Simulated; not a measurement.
Yb3CrC4: reading a single point

```yaml
crystal:
  lattice:
    - [0.00000, 4.54920, 0.00000]
    - [3.53371, 0.00000, 0.00000]
    - [1.76686, 2.27460, -6.24015]
  atoms:
    - { symbol: Cr, position: [0.00000, 0.50000, 0.00000] }
    - { symbol: Yb, position: [0.50000, 0.00000, 0.00000] }
    - { symbol: Yb, position: [0.81196, 0.81196, 0.37608] }
    - { symbol: Yb, position: [0.18804, 0.18804, 0.62392] }
    - { symbol: C, position: [0.45840, 0.62480, 0.75040] }
    - { symbol: C, position: [0.79120, 0.62480, 0.75040] }
    - { symbol: C, position: [0.54160, 0.37520, 0.24960] }
    - { symbol: C, position: [0.20880, 0.37520, 0.24960] }
```

Method: r2SCAN, no spin polarisation; PAW, plane waves to 500 eV, 5×5×5 Γ-centred mesh, fermi-dirac occupations (width 0.0219 eV), atoms fixed.

- Formation energy: -0.07 eV an atom against the elements' usual phases (free molecules for gases, crystals otherwise, with no correction for O₂ or N₂), so it is bound against them; other compounds may still compete. Relaxing would lower it.
- Contacts: C–C at 1.51 Å: least valence density 1.57 e/Å³ and ELF 0.86 there. Cr–C at 2.17 Å: least valence density 0.49 e/Å³ and ELF 0.18 there. Yb–C at 2.46 Å: least valence density 0.34 e/Å³ and ELF 0.16 there. These are pseudo-fields; inside the PAW spheres they differ from the all-electron ones.
- Forces: The largest is on C5 (and as large on other atoms): 2.11 eV/Å, components (0.00, 2.02, -0.63). It makes 17° with the line to a nearest neighbour, C6 at 1.51 Å, pointing towards it.
- Stress: The pressure is 2.8 GPa (compression positive), so with the atoms held at these fractions the cell would first expand; the forces are large, so a full relaxation may end otherwise. The principal stresses -4.5, 3.3, 9.7 GPa differ, so its shape would change too.
- Electronic structure: It is a metal, with about 11 states/eV a cell as the mean within 0.25 eV of the Fermi level, mostly Yb f (53 %) and Cr d (23 %).

Origin: a known structure type with other elements, at an estimated volume, so it need not be a known compound. Caveats: no spin polarisation, so a magnetic state may lie lower; the k mesh is coarse if the cell is a metal; atoms or cell far from equilibrium; f levels without a U or exact exchange are poorly placed.

The run behind this (8 atoms in its input) needed 2.4 min of wall time on one thread (processor not recorded). The program was a development build.
